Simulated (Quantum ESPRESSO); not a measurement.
## Electric field gradients in CaC2 (changed cell)

```xyz
3
Lattice="-1.8949 2.4433 2.6801 1.8949 -2.4433 2.6801 1.8949 2.4433 -2.6801" Properties=species:S:1:pos:R:3 pbc="T T T"
Ca     0.0000     0.0000     0.0000
C      1.8949     1.7741     0.0000
C      0.0000     0.6692     2.6801
```
The cell was made here from a computed Materials Project entry: C2 and its equivalents moved by 0.04 Å along (0.00, -1.00, 0.00), space group kept. The parent is CaC2 in Immm; whether this form has been observed was not checked. Stability against distortions was not tested.

Principal values are ordered |Vxx| ≤ |Vyy| ≤ |Vzz|, η = (Vxx − Vyy)/Vzz, and C_Q = eQVzz/h is given by its size. Cores are frozen. Against all-electron runs on small test molecules, this scheme's |Vzz| missed by +9 % on C. Ca had no test against all-electron runs.

Quadrupole moments taken as inputs (sizes, barn, from the tables of PySCF and pymatgen): ⁴³Ca 0.0408.

Task: What do the calculations give at each independent site (field gradients by PBE PAW (JTH datasets; density from pw.x of a modified build of Quantum ESPRESSO, gradients reconstructed from it by a script), 20 Ha, k-mesh 7×7×7 through Γ)?

Result: 
```json
[
 {"site": "Ca (atom 1)", "site symmetry": "mmm", "Vzz (a.u.)": "-0.167", "η_Q": "0.28", "∣C_Q∣ (MHz)": "1.60 (⁴³Ca)"},
 {"site": "C (atoms 2, 3)", "site symmetry": "m2m", "Vzz (a.u.)": "-0.686", "η_Q": "0.03", "∣C_Q∣ (MHz)": "–"}
]
```
